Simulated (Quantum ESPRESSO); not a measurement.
Field gradients of CaZrF6 from a PBE PAW density (pw.x of a modified build of Quantum ESPRESSO, JTH datasets) with the all-electron reconstruction of Petrilli and co-workers, 22.5 Ha, k-mesh 5×5×5 through Γ:

```
CELL_PARAMETERS angstrom
      0.00000     4.31103     4.18298
      4.31103     0.00000     4.18298
      4.31103     4.31103     0.00000
ATOMIC_POSITIONS crystal
  Ca 0.50000 0.50000 0.50000
  Zr 0.00000 0.00000 0.00000
  F  0.76500 0.23500 0.23500
  F  0.23500 0.76500 0.76500
  F  0.23500 0.76500 0.23500
  F  0.76500 0.23500 0.76500
  F  0.23911 0.23911 0.76089
  F  0.76089 0.76089 0.23911
```
The cell was made here from a computed Materials Project entry: strained by -2 % along the cube axis and by +1 % across it, atoms relaxed (PBE without dispersion, pw.x of Quantum ESPRESSO, symmetry kept). The parent is CaZrF6 in Fm-3m; whether this form has been observed was not checked. Stability against distortions was not tested. The run has no spin polarisation.

Vzz is the sum of three terms, each taken along its main axis: the smooth valence density, the ions (nucleus and frozen core) with the augmentation charges of all other spheres, and the all-electron minus smooth density in the atom's own sphere. The split hangs on the datasets.  Cores are frozen. Against all-electron runs on small test molecules, this scheme's |Vzz| missed by −6 to +4 % (−29 % in KF) on F. Ca, Zr had no test against all-electron runs.

| site | smooth valence density | ions and other spheres | own sphere | Vzz (a.u.) |
|---|---|---|---|---|
| Ca (atom 1) | -0.057 | 0.057 | … | … |
| Zr (atom 2) | -0.026 | 0.026 | … | … |
| F1 (atoms 3, 4, 5, 6) | -0.617 | 0.714 | … | … |
| F2 (atoms 7, 8) | -0.669 | 0.761 | … | … |

Task: Fill in the missing entries.

Result: 
- Ca (atom 1), own sphere: -0.218
- Ca (atom 1), Vzz (a.u.): -0.218
- Zr (atom 2), own sphere: -0.203
- Zr (atom 2), Vzz (a.u.): -0.202
- F1 (atoms 3, 4, 5, 6), own sphere: 0.356
- F1 (atoms 3, 4, 5, 6), Vzz (a.u.): 0.453
- F2 (atoms 7, 8), own sphere: 0.287
- F2 (atoms 7, 8), Vzz (a.u.): 0.378
